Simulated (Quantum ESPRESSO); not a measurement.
## Electric field gradients in LiAlH4

```yaml
crystal:
  lattice:
    - [-2.28788, 2.28788, 5.10906]
    - [2.28788, -2.28788, 5.10906]
    - [2.28788, 2.28788, -5.10906]
  atoms:
    - { symbol: Li, position: [0.25000, 0.75000, 0.50000] }
    - { symbol: Li, position: [0.50000, 0.50000, 0.00000] }
    - { symbol: Al, position: [0.75000, 0.25000, 0.50000] }
    - { symbol: Al, position: [0.00000, 0.00000, 0.00000] }
    - { symbol: H, position: [0.58044, 0.50765, 0.42003] }
    - { symbol: H, position: [0.25765, 0.33762, 0.42721] }
    - { symbol: H, position: [0.08762, 0.16041, 0.57997] }
    - { symbol: H, position: [0.91041, 0.83044, 0.57279] }
    - { symbol: H, position: [0.16956, 0.74235, 0.07997] }
    - { symbol: H, position: [0.49235, 0.91238, 0.07279] }
    - { symbol: H, position: [0.66238, 0.08959, 0.92003] }
    - { symbol: H, position: [0.83959, 0.41956, 0.92721] }
```
The cell comes from the Materials Project (a computed structure). It is LiAlH4 in I4₁/a; whether this form has been observed was not checked. Stability against distortions was not tested.

Convention: |Vzz| is the largest principal value, η_Q = (Vxx − Vyy)/Vzz, |C_Q| = |eQVzz/h|. Cores are frozen. Against all-electron runs on small test molecules, this scheme's |Vzz| missed by −7 % on Al, −3 to +1 % on H.

Quadrupole moments taken as inputs (sizes, barn, from the tables of PySCF and pymatgen): ⁷Li 0.0401, ²⁷Al 0.1466, ²H 0.00286.

### Question
What do the calculations give at each independent site (field gradients by PBE PAW (JTH datasets; density from pw.x of a modified build of Quantum ESPRESSO, gradients reconstructed from it by a script), 30 Ha, k-mesh 7×7×7 through Γ)?

### Answer
```tsv
site	site symmetry	Vzz (a.u.)	η_Q	∣C_Q∣ (MHz)
Li (atoms 1, 2)	-4	under 0.02	–	under 0.19 (⁷Li)
Al (atoms 3, 4)	-4	0.148	0.00	5.10 (²⁷Al)
H (atoms 5, 6, 7, 8, 9, 10, …)	1	0.086	0.17	0.058 (²H)
```
